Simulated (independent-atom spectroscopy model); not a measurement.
# X-ray reflectivity of Bi₂Se₃ / CeO₂ / In / SiC

Model calculation of the specular X-ray reflectivity by Parratt recursion with Névot-Croce roughness and Henke factors; no beam divergence or background; θ is the grazing angle of incidence, not 2θ. Photon energy 6930.3 eV; layers from the top.

```
 layer  density (g/cm³)  thickness (nm)  roughness of its top (nm)
Bi₂Se₃             6.33            5.59                       0.32
  CeO₂             6.72               9                        0.8
    In              6.3            1.62                       0.54
   SiC             3.21       substrate                       0.54
```

```csv
θ (°),log₁₀ R
0.1,-0.03
0.15,-0.04
0.2,-0.06
0.25,-0.09
0.3,-0.14
0.35,-0.24
0.4,-0.44
0.45,-0.86
0.5,-1.55
0.55,-1.76
0.6,-1.71
0.65,-1.89
0.7,-2.30
0.75,-2.72
0.8,-2.56
0.85,-2.41
0.9,-2.46
0.95,-2.68
1,-3.01
1.05,-3.15
1.1,-3.02
1.15,-2.95
1.2,-3.03
1.25,-3.26
1.3,-3.60
1.35,-3.74
1.4,-3.59
1.45,-3.50
1.5,-3.56
1.55,-3.78
1.6,-4.09
1.65,-4.17
1.7,-3.99
1.75,-3.88
1.8,-3.91
1.85,-4.09
1.9,-4.35
1.95,-4.49
2,-4.37
2.05,-4.26
2.1,-4.27
2.15,-4.40
2.2,-4.65
2.25,-4.84
2.3,-4.79
2.35,-4.66
2.4,-4.63
2.45,-4.72
2.5,-4.92
2.55,-5.11
2.6,-5.12
2.65,-5.02
2.7,-4.97
2.75,-5.02
2.8,-5.16
2.85,-5.34
2.9,-5.41
2.95,-5.36
3,-5.32
3.05,-5.34
```

The reflectivity stays below one half from 0.4° on. Away from its ends the grid shows 9 minima deeper than 0.02 in log₁₀ R, and log₁₀ R is -5.3 at 3.05°.
